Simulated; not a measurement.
**Cs2S3: a bulk modulus from differences**

The cell was found by a structure search, and a cell as deposited in COD relaxes into it.

Computed with DFT PBE, scalar-relativistic, plane waves, PAW. Cutoff 420 eV, Γ-centred 4×4×4 mesh (10-atom cell), Gaussian smearing of 0.02 eV, no spin polarisation.

```cif
data_structure
_symmetry_space_group_name_H-M 'Cmc2_1'
_symmetry_Int_Tables_number 36
_cell_length_a 7.8262
_cell_length_b 11.2313
_cell_length_c 8.3883
_cell_angle_alpha 90.000
_cell_angle_beta 90.000
_cell_angle_gamma 90.000
_cell_volume 737.32
loop_
_atom_site_label
_atom_site_type_symbol
_atom_site_symmetry_multiplicity
_atom_site_Wyckoff_symbol
_atom_site_fract_x
_atom_site_fract_y
_atom_site_fract_z
_atom_site_occupancy
Cs1 Cs 4 a 0.50000 0.07952 0.65212 1
Cs2 Cs 4 a 0.50000 0.60622 0.38363 1
S1 S 8 b 0.21812 0.84187 0.49696 1
S2 S 4 a 0.50000 0.69806 0.86103 1
```

The cell was set to several volumes, with shape and atoms relaxed at each where symmetry leaves them free. Pressure is positive in compression, and energies count from the lowest row.

| row | V (Å³/atom) | P (GPa) | ΔE (meV/atom) | gap on mesh (eV) |
| --- | --- | --- | --- | --- |
| 1 | 32.442 | 1.80 | 21.8 | 1.36 |
| 2 | 33.548 | 1.23 | 11.4 | 1.36 |
| 3 | 34.654 | ? | ? | ? |
| 4 | 35.760 | 0.34 | 1.1 | 1.37 |
| 5 | 36.866 | 0.00 | 0.0 | 1.37 |
| 6 | 37.972 | -0.27 | 1.0 | 1.37 |
| 7 | 39.078 | -0.51 | 3.7 | 1.38 |
| 8 | 40.552 | -0.70 | 9.1 | 1.40 |

Question: Find B = −V·ΔP/ΔV from rows 4 and 6 and from rows 1 and 2, and from the two its slope B′ and its value B0 at zero pressure.

Answer: Rows 4 and 6 give −(35.760 + 37.972)/2 × (-0.27 − (0.34))/(37.972 − 35.760) = 10.2 GPa at a mean pressure of 0.04 GPa. Rows 1 and 2 give −(32.442 + 33.548)/2 × (1.23 − (1.80))/(33.548 − 32.442) = 17.0 GPa at a mean pressure of 1.52 GPa. So B′ = (17.0 − 10.2)/(1.52 − (0.04)) = 4.59 and B0 = 10.2 − 4.59 × (0.04) = 10.0 GPa. A third-order Birch–Murnaghan fit to all the energies gives B0 = 9.8 GPa and B′ = 5.8.

Question: Estimate the pressure and energy of row 3.

Answer: From row 5, V0 = 36.866 × (1 + (0.00)/10.0) = 36.866 Å³/atom. Murnaghan's form P = (B0/B′)·[(V0/V)^B′ − 1] gives (10.0/4.59) × [(36.866/34.654)^4.59 − 1] = 0.72 GPa; the computed pressure is 0.74 GPa, so the estimate is off by -0.02 GPa. The work of compression from row 4, with the mean of the two pressures, gives ΔE = 1.1 + (0.72 + 0.34)/2 × (35.760 − 34.654)/160.2 × 1000 = 4.8 meV/atom (1 eV/Å³ = 160.2 GPa); the computed value is 4.8 meV/atom.

Question: Fit the gap against pressure through the other rows and estimate it at the computed pressure of row 3.

Answer: Over the 7 rows the mean pressure is 0.2700 GPa and the mean gap is 1.373 eV. The sums of products of deviations are S_xx = 5.181 and S_xy = -0.0618, so the slope is -0.0618/5.181 = -0.01193 (r = -0.80, rms misfit 0.01 eV). At 0.74 GPa the line gives 1.373 + (-0.01193) × (0.74 − 0.2700) = 1.37 eV. The computed value is 1.36 eV, so the line is off by +0.01 eV, no more than the largest miss among the fitted rows (0.02 eV). 

Kohn–Sham gaps at this level usually fall short of measured ones. All volumes keep the k mesh of the relaxed cell. A later test with randomly moved atoms came back to the same energy, though modes that don't fit the test's cell weren't probed.

Wall time of the runs with 10 atoms in the input, where recorded: PBE fixed-volume relaxation (7 runs), 83 s to 3.4 min each; PBE cell relaxation (4 runs), 63 s to 2.7 min each. They ran on one thread of Intel Xeon Platinum 8488C (Sapphire Rapids). Launch command: `dft run input.yaml --threads 1 --pin off --max-ram 2560MiB --backend cpu --events-out ev --progress --plain --runs-dir out`. This isn't a like-for-like benchmark. The hosts were shared with other jobs. The program was a development build.
